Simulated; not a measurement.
# AcS (zincblende structure)

Method: PBE, scalar-relativistic; no spin polarisation; PAW, 600 eV, 10×10×10 k-mesh, Gaussian smearing of 0.05 eV; PAW files: the program's generated set soft_2.

```
CELL_PARAMETERS angstrom
0.00000 3.38324 3.38324
3.38324 0.00000 3.38324
3.38324 3.38324 0.00000
ATOMIC_POSITIONS crystal
Ac 0.00000 0.00000 0.00000
S 0.25000 0.25000 0.25000
```

The structure was built from a prototype; whether the compound forms in it isn't claimed.

The run above is the reference. The same cell was run again with other input settings; several of them aren't fit for production, so the rows show the settings' effect and aren't properties of the material.

```tsv
keys changed	outcome	ΔE (meV/atom)	P (GPa)	gap on the mesh (eV)	cell moment (μB)	largest force component (eV/Å)	SCF iterations	rough core-seconds	new warnings
none (reference)	converged	0.0	0.0	metal	–	0.000	–	–	–
kpoints.mp_grid.grid: [10, 10, 10] → [5, 5, 5]; hamiltonian.hubbard: {"sites": [{"species": "Ac", "l": "f", "u_eff": 5.0}], "double_counting": "fll"}	converged	–	2.1	metal	–	0.000	7	4	filled band counts differ across k points
hamiltonian.pseudopotentials: {"kind": "nc", "accuracy": "standard"}	converged	–	0.0	metal	–	0.000	7	9	cutoff below recommended
scf.occupations.width: 0.05 → null; scf.occupations.method: "gaussian" → "tetrahedron_uncorrected"; kpoints.mp_grid.grid: [10, 10, 10] → [3, 3, 3]; scf.initial_density.chi_scale: 0.1	converged	-5.6	-0.5	metal	–	0.000	9	2	band table not solved further
kpoints.mp_grid.grid: [10, 10, 10] → [5, 5, 5]	converged	4.9	0.3	metal	–	0.000	7	2.9	–
scf.n_extra_bands: 8	converged	0.0	0.0	metal	–	0.000	7	9	–
scf.initial_density.chi_scale: 0.0; scf.n_extra_bands: 8	converged	0.0	0.0	metal	–	0.000	9	10	–
```

ΔE is the energy with the smearing extrapolated to zero. It is left out where the change alters the Hamiltonian or the spin treatment. The varied runs start from atomic densities (corrected by the program's trained start where that serves), with the default search for lower states unless a row changes it.

Task: What happens with these changes: hamiltonian.xc: "pbe" → "pbesol"; scf.convergence.dr2_threshold: 0.0001; hamiltonian.hubbard: {"sites": [{"species": "Ac", "l": "f", "u_eff": 3.0}], "double_counting": "amf"}?

Result: outcome converged, P (GPa) -1.7, gap on the mesh (eV) metal, largest force component (eV/Å) 0.000, SCF iterations 6, rough core-seconds 12, new warnings filled band counts differ across k points; force scf threshold loose; stress scf threshold loose.

Other pseudopotential files need their own cutoff; where it is too low, pressure and moments show the cutoff and not the files.

Of the reference: No spin–orbit coupling, a notable omission for heavy elements. The cell is a metal with an odd number of electrons, and spin polarisation wasn't tried.

Hardware for the timed runs behind this: 2 threads of Arm Neoverse V1. The hosts were shared with other jobs. The program was a development build.
